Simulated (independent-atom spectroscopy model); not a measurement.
Simulated survey. Each area is atoms × Dirac-Hartree-Slater cross section × dipole angular factor (unpolarised light) × TPP-2M mean free path, with flat transmission and tabulated elemental binding energies, so there are no chemical shifts. The TPP-2M gap parameter is set to 0, which shortens the paths if the solid is an insulator. Listed are full shells bound by more than 14 eV, with kinetic energy above 150 eV and area above 1 % of the strongest (a doublet is listed only if both partners pass the cuts on binding and kinetic energy, and then whole if its stronger partner passes 1 %); Auger lines and the 2s levels of N, O and F are left out, and shallow levels are bands in real solids. Conditions: photon energy 1486.7 eV, 90° between source and analyser; density 4.105 g/cm³.

Question: Which composition gives this spectrum?

| binding energy (eV) | relative intensity |
| --- | --- |
| 14.8 | 3.1 |
| 17.0 | 1.6 |
| 30.3 | 1.7 |
| 41.7 | 24.4 |
| 49.3 | 4.3 |
| 88.6 | 9.0 |
| 89.9 | 23.9 |
| 92.6 | 16.6 |
| 141.2 | 37.9 |
| 146.2 | 19.5 |
| 178.6 | 19.1 |
| 192.0 | 9.3 |
| 204.7 | 19.5 |
| 253.5 | 8.0 |
| 780.5 | 100.0 |
| 795.7 | 67.8 |
| 1063.0 | 34.0 |
| 1137.0 | 13.6 |
| 1293.0 | 7.5 |
| 1303.0 | 42.4 |

In this model the signal per atom, relative to the largest, is 1.00 for the peak at 780.5, 0.189 for the peak at 141.2, 0.212 for the peak at 1303.0.

A. Ba₂MgAs
B. Ba₂Mg₄As
C. Ba₂Mg₃As
D. BaMg₂As₂

Answer: D. Assignments: 14.8 Ba 5p3/2, 17.0 Ba 5p1/2, 30.3 Ba 5s, 41.7 As 3d, 49.3 Mg 2p, 88.6 Mg 2s, 89.9 Ba 4d5/2, 92.6 Ba 4d3/2, 141.2 As 3p3/2, 146.2 As 3p1/2, 178.6 Ba 4p3/2, 192.0 Ba 4p1/2, 204.7 As 3s, 253.5 Ba 4s, 780.5 Ba 3d5/2, 795.7 Ba 3d3/2, 1063.0 Ba 3p3/2, 1137.0 Ba 3p1/2, 1293.0 Ba 3s, 1303.0 Mg 1s. Intensity over signal per atom gives Ba 100.0/1.00 ≈ 100, As 37.9/0.189 ≈ 200, Mg 42.4/0.212 ≈ 200, in the ratio 1 : 2 : 2.
